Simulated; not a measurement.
## Polymorphs of MnRuN2

These are results of an electronic-structure code, DFT PBE, scalar-relativistic, plane waves, PAW, not measurements. All cells share a 420 eV cutoff and Γ-centred k meshes spaced at most about 0.3 Å⁻¹ (about 0.25 or finer for metals, 2π included). Spin is collinear.

The zero of energy is the elements' standard structures at the same level (N₂ as a molecule); no fitted shifts are applied.

All energies are static (0 K, no zero-point motion). Larger cells and other orderings weren't all tried, so the list isn't exhaustive. The magnetic state reached may not be the lowest.

Invented guesses were relaxed alike, and ends that match in structure, energy and magnetic state were merged. ΔE counts from the first row. Coordination counts N atoms around Mn and Ru (those within 1.25 times the shortest such distance or 1.15 times the sum of covalent radii). The ends were matched against large subsets of the Crystallography Open Database and the Materials Project, so a missing match doesn't prove that a structure is unreported.

| # | reached from | type and space group | atoms | Å³/atom | coordination | ΔE (meV/atom) | gap on mesh (eV) | moments | in databases |
| --- | --- | --- | --- | --- | --- | --- | --- | --- | --- |
| 1 | a cell proposed by chemical analogy | P-4m2 (No. 115) | 4 | 10.6 | Mn 4, Ru 4 | 0 | 0.00 | parallel, 0.6 μB | no match |
| 2 | a cell proposed by chemical analogy | chalcopyrite, I-42d (No. 122) | 8 | 10.6 | Mn 4, Ru 4 | 17 | 0.00 | parallel, 0.4 μB | no match |
| 3 | random cell | P-6m2 (No. 187) | 4 | 9.6 | Mn 6, Ru 2 | 202 | 0.00 | parallel, 0.5 μB | no match |

The lowest: Space group P-4m2 (No. 115), tetragonal, a = 3.009 Å, c = 4.679 Å. Around Mn lie 4 N at 1.82 Å; Ru is surrounded by 4 N at 2.00 Å; N has 2 Mn at 1.82 Å and 2 Ru at 2.00 Å. Its energy over the elements is −0.04 eV/atom. Whether it is stable depends on the other phases of the system, which aren't compared here. An observed structure of this formula, if there is one, may be missing.

```cif
data_structure
_symmetry_space_group_name_H-M 'P 1'
_symmetry_Int_Tables_number 1
_cell_length_a 3.0086
_cell_length_b 3.0086
_cell_length_c 4.6786
_cell_angle_alpha 90.000
_cell_angle_beta 90.000
_cell_angle_gamma 90.000
_cell_volume 42.35
loop_
_atom_site_label
_atom_site_type_symbol
_atom_site_fract_x
_atom_site_fract_y
_atom_site_fract_z
_atom_site_occupancy
Mn1 Mn 0.00000 0.00000 0.00000 1
Ru1 Ru 0.50000 0.50000 0.50000 1
N1 N 0.00000 0.50000 0.21727 1
N2 N 0.50000 0.00000 0.78273 1
```

The second: Space group I-42d (No. 122), tetragonal, a = 4.423 Å, c = 8.697 Å. Around Mn lie 4 N at 1.82 Å, 4 Mn at 3.10 Å and 8 Ru at 3.10–3.13 Å; Ru has 4 N at 1.99 Å, 8 Mn at 3.10–3.13 Å and 4 Ru at 3.10 Å; N has 2 Mn at 1.82 Å and 2 Ru at 1.99 Å. Counting N atoms around Mn and Ru, the first and the second both have Mn 4, Ru 4. Cells relaxed within their symmetry can be saddle points. Some structure types and database cells were kept out of the candidates from the start, so a known form may be missing.
